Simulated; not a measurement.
InP:
```
CELL_PARAMETERS angstrom
      4.15222     0.00000     0.00000
     -2.07611     3.59592     0.00000
      0.00000     0.00000    13.59588
ATOMIC_POSITIONS crystal
  In 0.66667 0.33333 0.00000
  P  0.66667 0.33333 0.18771
  In 0.00000 0.00000 0.25012
  P  0.00000 0.00000 0.43718
  In 0.33333 0.66667 0.50000
  P  0.33333 0.66667 0.68771
  In 0.00000 0.00000 0.75012
  P  0.00000 0.00000 0.93718
```

Relaxed with PBEsol. Special points in fractions of this cell's reciprocal vectors: Γ (0.000, 0.000, 0.000); M (0.500, 0.000, 0.000); K (0.333, 0.333, 0.000); A (0.000, 0.000, 0.500); L (0.500, 0.000, 0.500); H (0.333, 0.333, 0.500).

List the band energies nearest the valence-band maximum at these points for PBEsol in a plane-wave PAW code.

In eV from the valence-band maximum; about four levels below and three above (degenerate sets whole), none deeper than 8.9 eV; points with the same levels are listed once.

```tsv
k	below	above
Γ	-0.55 -0.55 -0.06 0.00 0.00	0.60 1.25 1.56
M	-1.76 -1.74 -1.27 -0.99	1.43 1.53 1.85
K	-2.57 -1.96 -1.96 -1.45	2.50 3.10 3.10
A	-0.18 -0.18 -0.18 -0.18	1.37 1.37 1.65 1.65
L	-1.79 -1.79 -1.25 -1.25	1.82 1.82 2.23 2.23
H	-2.04 -2.04 -1.78 -1.78	2.47 2.47 3.39 3.39
```

Space group P6_3mc. The start of the workflow was typed in or built on a structure type; the Crystallography Open Database copy checked does not list it. It is not the phase usual at ambient conditions (space group No. 216). The cell was relaxed with PBEsol under the symmetry of its start; whether a distortion lowers the energy is not shown. Spin–orbit coupling is left out wherever it is not named.

Potentials: the later of the program's two PAW sets.
